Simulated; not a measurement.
A short materials screen. A room-temperature photon detector needs heavy atoms to stop the photon, a gap wide enough for low dark current and narrow enough for many carriers.

The yardstick is CdTe. Photon energy 122 keV. Assumed: pair-creation energy 2.8 E_g + 0.6 eV (Klein's empirical rule), Fano factor 0.1, photoelectric stopping ∝ Z⁴ per atom, which holds roughly here since the photon lies above the K edge of every element up to Bi. The spin–orbit shift found at the semilocal level is added to the hybrid gap.

Methods, by column: HSE06 gap: HSE06 on the r²SCAN cell, no spin–orbit coupling; spin–orbit shift: r²SCAN, with minus without spin–orbit coupling; Z_eff: fourth root of the mean Z⁴ of the formula; volume per atom: r²SCAN, relaxed cell. The D4 dispersion term is added in values of the rows HgBr (I4/mmm, tI8).

Runs started from generated or typed cells of the structure named: CdTe. Whether these are the forms stable at ambient conditions was not checked: HgBr (I4/mmm, tI8); Lu2CdS4 (spinel); KLuS2 (R-3m, hR4). Spin–orbit coupling is left out unless named.

```tsv
crystal	HSE06 gap (eV)	spin–orbit shift (eV)	Z_eff	V (Å³/atom)
HgBr (I4/mmm, tI8)	2.89	−0.01	67.9	30.68
Lu2CdS4 (spinel)	2.14	−0.04	53.3	24.16
KLuS2 (R-3m, hR4)	3.31	−0.05	50.3	24.69
CdTe (zinc blende), reference	1.51	−0.26	50.1	35.25
```

Model: gap = HSE06 + shift; w = 2.8 E_g + 0.6 eV; pairs = photon energy/w; width = 2.355 √(F w E); stopping per length ∝ Z_eff⁴/V.

Compute gap estimate, pair energy, pairs, Fano-limited width and relative stopping for HgBr (I4/mmm, tI8), showing the steps.


- E_g = 2.89 + (−0.01) = 2.880 eV
- w = 2.8 × 2.880 + 0.6 = 8.664 eV
- pairs: 122000/8.664 = 14100
- Fano-limited width: 2.355 × √(0.1 × 8.664 × 122000) = 766 eV
- relative stopping: (67.9/50.1)⁴ × 35.25/30.68 = 3.9

Which order results for relative stopping (highest first)?

The same steps for every row:

```
crystal                        gap estimate (eV)  pair energy (eV)  pairs  Fano-limited width (eV)  stopping (relative)
-----------------------------  -----------------  ----------------  -----  -----------------------  -------------------
HgBr (I4/mmm, tI8)                         2.880             8.664  14100                      766                  3.9
Lu2CdS4 (spinel)                           2.100             6.480  18800                      662                 1.87
KLuS2 (R-3m, hR4)                          3.260             9.728  12500                      811                 1.45
CdTe (zinc blende), reference              1.250             4.100  29800                      527                 1.00
```

By relative stopping (highest first): HgBr (I4/mmm, tI8) (3.9 ± 0.78), Lu2CdS4 (spinel) (1.87 ± 0.37) ≈ KLuS2 (R-3m, hR4) (1.45 ± 0.29), CdTe (1.00 ± 0.20). The ± follows from allowances picked for this note (volume per atom 1 %, 20 % for the model), carried to first order and added in quadrature, each row's own inputs moving alone; ≈ joins neighbours closer than their two ± added in quadrature. 3 of the 3 others clearly beat the reference on this figure.

Only gap estimates over 1.2 eV were drawn, for low dark current. Only the photoelectric part is compared; Compton scattering adds to the stopping, most in the lighter rows, and below a K edge the order can change altogether. Trapping and ion migration, which decide whether charge is collected, are not computed. Where several phases of a formula are at hand, those over 0.1 eV/atom above the lowest were not drawn (by r²SCAN where it compared them, else by the largest value; a layered or molecular lowest phase counts only with a dispersion term); other phases could lie lower still. The rows are a sample and no shortlist: familiar crystals first, some related and some not, whatever their agreement with measurement; tables with many equal figures were not kept. Limits of the draw: gap of 1.2 to 4 eV, Z_eff over 30, shift under 0.8 eV; no phases known only at other temperatures or pressures; no unfamiliar magnets, and cubic perovskites only if shown or known to be stable. As a rule kept out of such tables: compounds with a partly filled 4f shell (that of Lu³⁺ is full), open-shell compounds run without a Hubbard term, cells found unstable in the tests at hand, cells close to a higher symmetry, and runs set to a pressure or over 12 % in volume from the crystal's fullest run.
